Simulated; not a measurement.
ZnSiP2 (chalcopyrite)

```xyz
8
Lattice="-2.6888 2.6888 5.2330 2.6888 -2.6888 5.2330 2.6888 2.6888 -5.2330" Properties=species:S:1:pos:R:3 pbc="T T T"
Zn     0.0000     2.6888     2.6165
Zn     0.0000     0.0000     0.0000
Si     2.6888     0.0000     2.6165
Si     0.0000     0.0000     5.2330
P      1.3444     1.4348    -1.3083
P      1.3444     1.2540     3.9248
P      3.9428     1.3444     1.3083
P     -1.2540     1.3444     6.5413
```

The volume is varied about the relaxed value V₀ at fixed cell shape. The atoms relax within the cell's symmetry.

Computed with r2SCAN (plane waves to 500 eV, PAW, scalar-relativistic). k mesh 9×9×9 (Γ-centred), Fermi-Dirac smearing 0.05 eV. E stands for the smeared free energy. Compression counts positive. With the shape held, the modulus is that of even scaling; a crystal free to change shape is softer. Relaxed ZnSiP2 has the space group of a phase filed in the COD or a table of measured cells, and wasn't matched to it further. ZnSiP2 was relaxed with its symmetry unable to fall. ΔE is measured from the relaxed starting cell.

```tsv
V (Å³/atom)	ΔE (meV/atom)
17.024	66.7
17.340	44.8
17.655	27.8
17.970	15.1
18.285	6.5
18.601	1.6
18.916	0.0
19.231	1.5
19.546	5.8
19.862	12.7
20.177	21.9
20.492	33.2
20.807	withheld
```

Problem. Fit a third-order Birch-Murnaghan form (E₀, V₀, B₀, B₀′ free) to the given rows and predict ΔE at V = 20.807.

Solution. Least squares on the 12 given rows: ΔE = E₀ + (9V₀B₀/16)·y²·[2 + (B₀′ − 4)y], y = (V₀/V)^(2/3) − 1, with V₀ = 18.915 Å³/atom, B₀ = 93.52 GPa (160.2 GPa = 1 eV/Å³; the term in eV is multiplied by 1000), B₀′ = 4.40, E₀ = 0.01 meV/atom; root-mean-square residual 0.02 meV/atom. At 20.807 the fit gives 46.5 meV/atom; the calculation gives 46.6 meV/atom, so the extrapolation is off by -0.1 (-0.2 %). For the pressure the fit gives -7.2 GPa against the computed -7.2 GPa.

(Under strain, the slope of the energy per volume gives the stress and its curvature an elastic modulus.)
